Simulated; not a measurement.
HfSi2 (C49 type, space group Cmcm)

```xyz
6
Lattice="1.8251 -7.1748 0.0000 1.8251 7.1748 0.0000 0.0000 0.0000 3.6352" Properties=species:S:1:pos:R:3 pbc="T T T"
Si     1.8251    -6.3822     2.7264
Si     1.8251     6.3822     0.9088
Si     1.8251     3.5894     2.7264
Si     1.8251    -3.5894     0.9088
Hf     1.8251    -1.5030     2.7264
Hf     1.8251     1.5030     0.9088
```

The slice is a (010) plane (indices of the conventional cell) through the point (0.605, 0.395, 0.750) (fractional), spanned by u = [001] and v = [110] in vectors of this cell: u (3.64 Å) and v (3.65 Å, at 90° to u). It covers one period; positions are fractions (u, v).

These are PBEsol (plane waves to 420 eV, PAW, scalar-relativistic) values and carry that method's errors. k mesh 13×13×13. Inside the PAW spheres the values are not all-electron values, and peaks at nuclei hang on which shells count as valence. HfSi2 is run without spin polarisation. HfSi2 was relaxed with its symmetry unable to fall. Relaxed HfSi2 has the space group of a phase filed in the COD or a table of measured cells, and wasn't matched to it further. Spin-orbit coupling is left out, though Hf is heavy.

Three fields on this plane, each scaled to ten steps between its own extremes (0 low, 9 high; the total valence density on a logarithmic scale, the potential cut 8 eV below its top; x marks points blanked near nuclei; v = 0 in the bottom row):

Map A
```
|xxxxxxxx8410000000148xxxxxxx|
|xxxxxxxx7311000001137xxxxxxx|
|xxxxxxxx6321111111236xxxxxxx|
|xxxxxxx853221111122358xxxxxx|
|xxxxxx96432222222223469xxxxx|
|xxxxx9754333333333334579xxxx|
|xxxx865433344444443334568xxx|
|8776544334444454444433445677|
|333333334445xxxxx54443333333|
|11112233445xxxxxxx5443322111|
|0001123345xxxxxxxxx543321100|
|000112344xxxxxxxxxxx44321100|
|000012344xxxxxxxxxxx44321000|
|000012344xxxxxxxxxxx44321000|
|000012344xxxxxxxxxxx44321000|
|000112344xxxxxxxxxxx44321100|
|0001123345xxxxxxxxx543321100|
|11112233445xxxxxxx5443322111|
|333333334445xxxxx54443333333|
|8776544334444454444433445677|
|xxxx865433344444443334568xxx|
|xxxxx9754333333333334579xxxx|
|xxxxxx96432222222223469xxxxx|
|xxxxxxx853221111122358xxxxxx|
|xxxxxxxx6321111111236xxxxxxx|
|xxxxxxxx7311000001137xxxxxxx|
|xxxxxxxx8410000000148xxxxxxx|
|xxxxxxxx8410000000148xxxxxxx|
```

Map B
```
|xxxxxxxx1000223220001xxxxxxx|
|xxxxxxxx0001233321000xxxxxxx|
|xxxxxxxx0012344432100xxxxxxx|
|xxxxxxx100234565432001xxxxxx|
|xxxxxx21113567776531112xxxxx|
|xxxxx2111356788876531112xxxx|
|xxxx111135789999987531111xxx|
|1000011357899999998753110000|
|000001356899xxxxx99865310000|
|00001346899xxxxxxx9986431000|
|0012346789xxxxxxxxx987643210|
|112345789xxxxxxxxxxx98754321|
|223456789xxxxxxxxxxx98765432|
|223456789xxxxxxxxxxx98765432|
|223456789xxxxxxxxxxx98765432|
|112345789xxxxxxxxxxx98754321|
|0012346789xxxxxxxxx987643210|
|00001346899xxxxxxx9986431000|
|000001356899xxxxx99865310000|
|1000011357899999998753110000|
|xxxx111135789999987531111xxx|
|xxxxx2111356788876531112xxxx|
|xxxxxx21113567776531112xxxxx|
|xxxxxxx100234565432001xxxxxx|
|xxxxxxxx0012344432100xxxxxxx|
|xxxxxxxx0001233321000xxxxxxx|
|xxxxxxxx1000223220001xxxxxxx|
|xxxxxxxx1000123210001xxxxxxx|
```

Map C
```
|xxxxxxxx0046899986400xxxxxxx|
|xxxxxxxx0047899987400xxxxxxx|
|xxxxxxxx0157899987510xxxxxxx|
|xxxxxxx003578999875300xxxxxx|
|xxxxxx00146788888764100xxxxx|
|xxxxx0002456677766542000xxxx|
|xxxx000244555555555442000xxx|
|0000012444432222234444210000|
|000134444320xxxxx02344443100|
|34455555420xxxxxxx0245555544|
|6667776530xxxxxxxxx035677766|
|888887652xxxxxxxxxxx25678888|
|999988641xxxxxxxxxxx24688999|
|999998641xxxxxxxxxxx14689999|
|999988641xxxxxxxxxxx24688999|
|888887652xxxxxxxxxxx25678888|
|6667776530xxxxxxxxx035677766|
|34455555420xxxxxxx0245555544|
|000134444320xxxxx02344443100|
|0000012444432222234444210000|
|xxxx000244555555555442000xxx|
|xxxxx0002456677766542000xxxx|
|xxxxxx00146788888764100xxxxx|
|xxxxxxx003578999875300xxxxxx|
|xxxxxxxx0157899987510xxxxxxx|
|xxxxxxxx0047899987400xxxxxxx|
|xxxxxxxx0046899986400xxxxxxx|
|xxxxxxxx0046899986400xxxxxxx|
```

Question: Assign the maps to these fields: electron localisation function (ELF); valence electron density; electrostatic potential energy of an electron, from the cell's mean.

Answer: A is the valence electron density; B is the electron localisation function (ELF); C is the electrostatic potential energy of an electron, from the cell's mean.
